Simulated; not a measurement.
The relaxed structure here is a generated cell of BAs: the first start was made by placing the elements on the sites of a structure type, and the end was not matched to a known phase here, so it may be hypothetical. Known forms of BAs include space group No. 216.

One stationary structure of BAs. Method: r2SCAN (plane waves to 500 eV, PAW, scalar-relativistic).

```cif
data_As4B4
_chemical_formula_sum 'As4 B4'
_space_group_name_H-M_alt 'P 1'
_space_group_IT_number 1
_cell_length_a 5.19557
_cell_length_b 5.19557
_cell_length_c 5.19557
_cell_angle_alpha 108.482
_cell_angle_beta 108.482
_cell_angle_gamma 111.467
loop_
_space_group_symop_operation_xyz
  'x, y, z'
loop_
_atom_site_label
_atom_site_type_symbol
_atom_site_fract_x
_atom_site_fract_y
_atom_site_fract_z
_atom_site_occupancy
As1 As 0.75000 0.75000 0.00000 1
As2 As 0.25000 0.25000 0.00000 1
As3 As 0.25000 0.75000 0.50000 1
As4 As 0.75000 0.25000 0.50000 1
B1 B 0.17160 0.67160 0.84320 1
B2 B 0.32840 0.17160 0.50000 1
B3 B 0.67160 0.82840 0.50000 1
B4 B 0.82840 0.32840 0.15680 1
```

### Question
Find the space group and the Wyckoff positions (tolerance 0.01 Å).

### Answer
Space group I4/mcm (No. 140); a = 6.072 Å, b = 6.072 Å, c = 5.851 Å, α = 90.00°, β = 90.00°, γ = 90.00°

```json
[
 {"atom": "As", "site": "4a", "symmetry": "422", "x": "0.0000", "y": "0.0000", "z": "0.2500"},
 {"atom": "As", "site": "4b", "symmetry": "-42m", "x": "0.0000", "y": "0.5000", "z": "0.2500"},
 {"atom": "B", "site": "8h", "symmetry": "m.2m", "x": "0.1716", "y": "0.3284", "z": "0.0000"}
]
```

### Question
Give the shortest distances between elements (the closest pairs, up to four, under 3.6 Å).

### Answer
As–B 2.08 Å; As–As 2.93 Å; B–B 2.95 Å.

The volume per atom is 13.48 Å³, the band gap is zero (metallic) and the density of states at the Fermi level comes out as about 0.34 states/eV/atom (0.05 eV Fermi–Dirac broadening, 11×11×11 k-mesh).

No spin polarisation in the result.

The run could not lose the symmetry of its start: the end is stationary, and may be a saddle point rather than a minimum.
